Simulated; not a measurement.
A starting guess for MoPt:

```xyz
2
Lattice="0.0000 2.4826 2.4826 2.4826 0.0000 2.4826 2.4826 2.4826 0.0000" Properties=species:S:1:pos:R:3 pbc="T T T"
Pt     0.0000     0.0000     0.0000
Mo     2.4826     2.4826     2.4826
```

What pressure does PBEsol in a plane-wave PAW code find here?

37.9 GPa.

Cell and atoms are relaxed under the start's symmetry. What changes?

The volume grows by 13.7 % and the energy changes by -220 meV/atom; space group Fm-3m. Structure at the end of this first relaxation, on an 11×11×11 k-mesh:
```xyz
2
Lattice="0.0000 2.5908 2.5908 2.5908 0.0000 2.5908 2.5908 2.5908 0.0000" Properties=species:S:1:pos:R:3 pbc="T T T"
Pt     0.0000     0.0000     0.0000
Mo     2.5908     2.5908     2.5908
```

The start of the workflow was typed in or built on a structure type; neither database checked (COD, Materials Project) lists it. It is a hypothetical rock-salt cell. The cell was relaxed with PBEsol under the symmetry of its start; whether a distortion lowers the energy is not shown. The run is not spin-polarised. Its formation energy is positive at this level, so it is unstable against separation into the elements and is not the stable phase. Spin–orbit coupling is left out wherever it is not named.

Potentials: the later of the program's two PAW sets.
